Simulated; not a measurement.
RbBr (CsCl type, Pm-3m), DFT-PBE with PAW potentials. The conduction-band minimum lies at Γ, with 1 equivalent valley. Second derivatives d²E/dk² of the lowest band at one valley (eV·Å²), along Cartesian directions:

```tsv
direction	d²E/dk²
[100]	23.27
[010]	23.27
[001]	23.27
[110]	23.27
[101]	23.27
[011]	23.27
```

Q: Find the principal effective masses, the density-of-states mass and the conductivity mass.

A: Off-diagonal terms follow from H_xy = H[110] − (H_xx + H_yy)/2, and m*/mₑ = 7.620 eV·Å² over each eigenvalue: 0.33, 0.33, 0.33. One valley's DOS mass (m₁m₂m₃)^(1/3) = 0.33, conductivity mass 3/(Σ 1/mᵢ) = 0.33 mₑ.

Q: What effective density of states Nc follows at 300 K for parabolic valleys?

A: Nc = 2.509e19 × 1 × (0.33)^(3/2) ≈ 4.8e18 cm⁻³.

The first step of the workflow began from a Materials Project structure, measured or hypothetical; the Crystallography Open Database copy checked does not list it. COD files the formula under space group No. 225, so this cell is another polymorph or a model. Its standing as an ambient phase is unchecked. The PBE relaxation kept the symmetry of its start; whether a distortion lowers the energy is not shown. Spin–orbit coupling is left out wherever it is not named.

Potentials: the later of the program's two PAW sets.

Edges and masses are those of Kohn–Sham bands, whose gap is no quasiparticle gap.
